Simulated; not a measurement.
Relaxed ZrSi₂ (C49 type, space group Cmcm):

```xyz
6
Lattice="1.8444 -7.4313 0.0000 1.8444 7.4313 0.0000 0.0000 0.0000 3.6669" Properties=species:S:1:pos:R:3 pbc="T T T"
Si     1.8444    -6.6628     2.7502
Si     1.8444     6.6628     0.9167
Si     1.8444     3.7186     2.7502
Si     1.8444    -3.7186     0.9167
Zr     1.8444    -1.5733     2.7502
Zr     1.8444     1.5733     0.9167
```

In this cell atom 2 (Si, nearest neighbour Si at 2.392 Å; its periodic images, 3.7 Å or more away, move with it) is moved by s along Cartesian x, unit vector (1.000, 0.000, 0.000); all other atoms and the cell stay fixed.

Calculation: r2SCAN (plane waves to 500 eV, PAW, scalar-relativistic). k mesh 11×11×10 (Γ-centred), Fermi-Dirac smearing 0.05 eV. With partly filled bands, energies and forces of such displacements shift with the k mesh and the smearing. F∥ is the force on the atom along that direction. Relaxed ZrSi2 has the space group of a phase filed in the COD or a table of measured cells, and wasn't matched to it further. The PAW data are the program's earlier set. ZrSi2 is run without spin polarisation. ZrSi2 was relaxed with its symmetry unable to fall.

```
s (Å)   F∥ (eV/Å)
------  ---------
-0.720      6.139
-0.576      5.099
-0.432      3.916
-0.288      2.652
-0.144      1.333
0.000       0.000
0.144      -1.333
0.288      -2.652
0.432      -3.916
0.576      -5.099
0.720      -6.139
```

### Question
What is the force constant k = d²E/ds² of this move at s = 0?

### Answer
9.27 eV/Å². The forces along the line at the two nearest points give (1.333 − (-1.333)) / (2·0.144) = 9.26 eV/Å²; the next pair corrects for the finite step.

(For displaced atoms, the force is minus the slope of the energy, and its curvature is a force constant, which sets phonon frequencies.)
